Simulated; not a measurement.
Input file:

```yaml
crystal:
  lattice:
    - [0.0, 3.3982214188, 3.3982214188]
    - [3.3982214188, 0.0, 3.3982214188]
    - [3.3982214188, 3.3982214188, 0.0]
  atoms:
    - { symbol: Ga, position: [0.25, 0.25, 0.25] }
    - { symbol: Ga, position: [0.75, 0.75, 0.75] }
    - { symbol: Ga, position: [0.5, 0.5, 0.5] }
    - { symbol: Ta, position: [0.0, 0.0, 0.0] }
basis:
  ecutwfc: 420
kpoints:
  mp_grid: { grid: [12, 12, 12] }
hamiltonian:
  xc: pbe
scf:
  occupations: { method: gaussian, width: 0.1 }
output:
  forces: true
  stress: true
  eigenvalues: true
```

It can be run as
```bash
dft run input.yaml --threads 1 --pin off --backend cpu --events-out ev --progress --plain --runs-dir out  # memory cap (--max-ram) not shown
```

All numbers below come from DFT PBE, scalar-relativistic, plane waves, PAW.

Part of what the program printed, abridged:

```
Pseudopotentials: kind: paw
Pseudopotential: Ga, paw, valence charge 13, recommended cutoff 420 eV (normal)
Pseudopotential: Ta, paw, valence charge 13, recommended cutoff 420 eV (normal)
Functional definition: PBE
Crystal: 4 atoms, lattice volume = 78.485 Å³
Basis set: ecut = 420 eV, 1471 PW (Γ), exchange–correlation on 72×72×72 points (8 copies of the dense FFT grid, shifted against one another)
Bands: 32, of which v1, the nominal top of the filled ones, is band 26 counted from 1 (25 counted from 0)
Symmetry: 48 space group operations
Space group: Fm-3m (ITA 225), of the structure as read, at distance tolerance 4.3e-5 Å
k-points: 72 of 1728
Initial density: superposition of atomic densities (neutral atoms: chi_scale 0, normalization atom), corrected by the library's trained network
Initial wavefunctions: pseudopotential atomic-orbital guess
Functional: x = pbe(κ = 0.804, μ = 0.21951497), c = pbe(β = 0.06672455)
SCF iter   1: F=—  HF=-21279.469888 eV  |F-HF|=—  |Δ(HF+E_count)|=         —  Δρ=2.71e-3  dr2=4.78e-3  ethr=1.77e-3  ⟨swp⟩=5.8  Hψ=10263  notcnv=0
SCF iter   2: F=—  HF=-21279.469730 eV  |F-HF|=—  |Δ(HF+E_count)|=   1.58e-4  Δρ=1.67e-3  dr2=1.58e-3  ethr=9.19e-6  ⟨swp⟩=1.4  Hψ=3426  notcnv=0
SCF iter   3: F=—  HF=-21279.469809 eV  |F-HF|=—  |Δ(HF+E_count)|=   7.83e-5  Δρ=5.45e-4  dr2=3.45e-4  ethr=3.03e-6  ⟨swp⟩=2.0  Hψ=3781  notcnv=0
SCF iter   4: F=—  HF=-21279.469645 eV  |F-HF|=—  |Δ(HF+E_count)|=   1.64e-4  Δρ=1.40e-4  dr2=1.59e-5  ethr=6.63e-7  ⟨swp⟩=2.0  Hψ=3809  notcnv=0
SCF iter   5: F=—  HF=-21279.469641 eV  |F-HF|=—  |Δ(HF+E_count)|=   3.47e-6  Δρ=3.29e-5  dr2=5.49e-7  ethr=3.07e-8  ⟨swp⟩=2.0  Hψ=3832  notcnv=0
SCF iter   6: F=—  HF=-21279.469641 eV  |F-HF|=—  |Δ(HF+E_count)|=   1.71e-7  Δρ=1.07e-5  dr2=5.03e-8  ethr=1.92e-10  ⟨swp⟩=7.3  Hψ=10187  notcnv=0
SCF iter   7: F=-21279.469641 eV  HF=-21279.469641 eV  |F-HF|=8.17e-8  |Δ(HF+E_count)|=   1.19e-9  Δρ=7.60e-6  dr2=3.53e-8  ethr=9.67e-11  ⟨swp⟩=4.4  Hψ=8029  notcnv=0
SCF 1 converged in 7 iterations: F = -21279.469641 eV  dr2 = 3.53e-8
SCF converged after 7 iterations
Free energy (F): -21279.469641 eV
Harris-Foulkes:  -21279.469641 eV  (|F-HF|=8.17e-8)
Internal energy: -21279.438599 eV  (E = F + TS)
E sigma→0 (E₀):  -21279.454120 eV
Entropy (-TS):   -0.031042 eV (-7.760 meV/atom)
Fermi energy:    11.398835 eV
--- Per-component energies (eV) ---
  E_band       = -248.152959
  E_kinetic    = 704.012342
  E_local      = -6024.378238  (includes V_loc(G=0)·N_el)
  E_nonlocal   = 1283.065344
  E_hartree    = 2748.763718
  E_xc         = -422.662755
  E_vxc        = -373.532121  (∫ρ·V_xc dr)
  E_paw        = -14355.970782  (= ΣΔE_a)
  E_vpaw       = -1334.839286  (= ΣTr[D̂ρ^β])
  E_aug_tail   = -0.000168  (compensation charges beyond the density's cutoff)
  E_ewald      = -5212.268060
  E_smearing   = -0.031042  (= −TS)
--- Forces (eV/Å), atoms counted from 1 ---
  atom   1  Ga     0.00000000     0.00000000     0.00000000
  atom   2  Ga     0.00000000     0.00000000     0.00000000
  atom   3  Ga     0.00000000     0.00000000     0.00000000
  atom   4  Ta     0.00000000     0.00000000     0.00000000
--- Stress (GPa, compression-positive) ---
       -8.041471       0.000000       0.000000
        0.000000      -8.041471       0.000000
        0.000000       0.000000      -8.041471
  P = ⅓ Tr σ = -8.0415 GPa (-80.415 kbar)
--- Band table (eV; the first three rows and the last of 72) ---
  k-point 0: bands = ["-57.1641", "-23.6150", "-23.6150", "-23.6150", "-3.5069", "-3.5069", "-3.4978", "-3.4978", "-3.4978", "-3.3094", "-3.3094", "-3.3094", "-3.2718", "-3.2718", "-3.2145", "-3.2145", "-3.2145", "-3.1811", "-3.1811", "0.9679", "8.8276", "8.9103", "8.9103", "8.9103", "10.6145", "11.2823", "11.2823", "11.9210", "11.9210", "11.9210", "14.9268", "14.9268"]
  k-point 1: bands = ["-57.1641", "-23.6154", "-23.6151", "-23.6151", "-3.5046", "-3.5046", "-3.4990", "-3.4990", "-3.4989", "-3.3080", "-3.3080", "-3.3068", "-3.2711", "-3.2711", "-3.2171", "-3.2155", "-3.2155", "-3.1827", "-3.1827", "1.0417", "7.9961", "8.9238", "8.9238", "9.6249", "10.2737", "10.9663", "10.9663", "12.3482", "12.3482", "12.5618", "14.1741", "14.7264"]
  k-point 2: bands = ["-57.1641", "-23.6162", "-23.6152", "-23.6152", "-3.5025", "-3.5025", "-3.5015", "-3.4980", "-3.4980", "-3.3038", "-3.3038", "-3.2985", "-3.2693", "-3.2693", "-3.2254", "-3.2181", "-3.2181", "-3.1872", "-3.1872", "1.2620", "7.0910", "8.9396", "8.9396", "9.3632", "10.6253", "10.6253", "10.9022", "12.7431", "13.0151", "13.0151", "13.9245", "14.2692"]
  k-point 71: bands = ["-57.1641", "-23.6182", "-23.6182", "-23.6168", "-3.5173", "-3.5110", "-3.5110", "-3.4811", "-3.4600", "-3.2997", "-3.2883", "-3.2883", "-3.2799", "-3.2601", "-3.2339", "-3.2339", "-3.2137", "-3.2137", "-3.1929", "4.6028", "4.8354", "4.8354", "6.6727", "10.2801", "10.2801", "11.1920", "11.3805", "12.5429", "13.0811", "14.6769", "14.6769", "15.4483"]
```

The run converged.

Spin–orbit coupling is left out, which can shift energies with elements as heavy as these.

Run time: the PBE single point behind this (4 atoms in its input) took 9.4 s (wall time) on one thread (processor not recorded). The program was a development build.
